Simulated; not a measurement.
Does relaxation matter for the field gradients of CdSe?

Start: an entry of the Crystallography Open Database (COD) (the entry's cell lengths or inner coordinates differ somewhat from later room-temperature determinations), taken as it stands.

```
Cd Se
1.0
     4.30000    0.00000    0.00000
    -2.15000    3.72391    0.00000
     0.00000    0.00000    7.02000
Cd Se
2 2
Direct
  0.33333 0.66667 0.00000
  0.66667 0.33333 0.50000
  0.33333 0.66667 0.38500
  0.66667 0.33333 0.88500
```

Atoms are numbered from 1 in the order listed; like atoms form one site, named after its first atom.

All values are calculated (DFT, PBE, plane waves and PAW, scalar-relativistic, 420 eV cutoff, Γ-centred 8×8×4 k-points, Fermi–Dirac smearing 0.02 eV), not measured.

The largest force at the start is 0.28 eV/Å. Relaxing the ions at fixed cell moves them by 0.034 Å at most (atom 1, Cd) and 0.034 Å rms. End positions:

```
CELL_PARAMETERS angstrom
4.30000 0.00000 0.00000
-2.15000 3.72391 0.00000
0.00000 0.00000 7.02000
ATOMIC_POSITIONS crystal
Cd 0.33333 0.66667 0.00486
Cd 0.66667 0.33333 0.50486
Se 0.33333 0.66667 0.38014
Se 0.66667 0.33333 0.88014
```

```
site  atom  moved (Å)   first shell before  first shell after  V_zz before (10²¹ V/m²)  η before
  Cd     1      0.034  4 Se at 2.61–2.70 Å     4 Se at 2.63 Å                     3.00      0.00
  Se     3      0.034  4 Cd at 2.61–2.70 Å     4 Cd at 2.63 Å                    -1.63      0.00
```

(1) What are V_zz and η after the relaxation?

Answers

(1) 

```tsv
site	atom	V_zz after	η after	change of V_zz
Cd	1	0.078	0.00	-2.92
Se	3	0.27	0.00	+1.90
```

The largest change of V_zz is on Cd, from 3.00 to 0.078. In per cent, |V_zz| changes by -97 on Cd (all sites that start above 0.5, bar those whose gradient vanishes or changes sign or whose main axis turns by over 40°). V_zz changes sign on Se (same axis).

Without spin–orbit coupling (the program notes it for Cd) the gradients can shift by some per cent, and by up to a factor of two, as the program warns.
After: With a gap of 0.7 eV on this mesh, small gradients can still move by 0.1 × 10²¹ V/m² or more as the k-mesh gets denser.

Timing: of two timed runs behind this (inputs of 4 atoms), the shorter took 17 s of wall time and the longer 28 s, on one thread of Arm Neoverse V2. Launch command: `dft run input.yaml --threads 1 --pin off --max-ram 3072MiB --backend cpu --events-out ev --progress --plain --runs-dir out`. The hosts were shared, and the program was a development build.
